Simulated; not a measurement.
Ti2BiN in space group P6_3/mmc (No. 194; Ti on 4f, Bi on 2c, N on 2a), the unnamed program at the PBEsol level (PAW), all energies at zero smearing, with the estimated change up to a 700 eV cutoff added, with one set of potentials and settings (totals compare only within such a set). Cell of 8 atoms (4 Ti, 2 Bi, 2 N): -35144.858 eV.

```
element              reference phase  E (eV/atom)
-------  ---------------------------  -----------
Ti       P6/mmm, 3 atoms in the cell   -2473.9117
Bi         R-3m, 2 atoms in the cell  -12242.0039
N         P2_13, 8 atoms in the cell    -378.4882
```

Formation energy per atom, worked out: (-35144.858 − 4×(-2473.9117) − 2×(-12242.0039) − 2×(-378.4882))/8 = -1.028 eV/atom (-99 kJ per mol of atoms), at 0 K, without zero-point energy or fitted corrections.

The start of the workflow was typed in or built on a structure type; neither database checked (COD, Materials Project) lists it. Whether it is the stable phase at ambient conditions was not checked. The cell was relaxed with PBEsol under the symmetry of its start; whether a distortion lowers the energy is not shown. The workflow began spin-polarised and lost its moments. The references are the lowest solids computed at this level, not always the standard phases (solids in place of the gases). Scalar-relativistic: spin–orbit coupling is off unless named, which matters more the heavier the elements.

Potentials: the later of the program's two PAW sets.
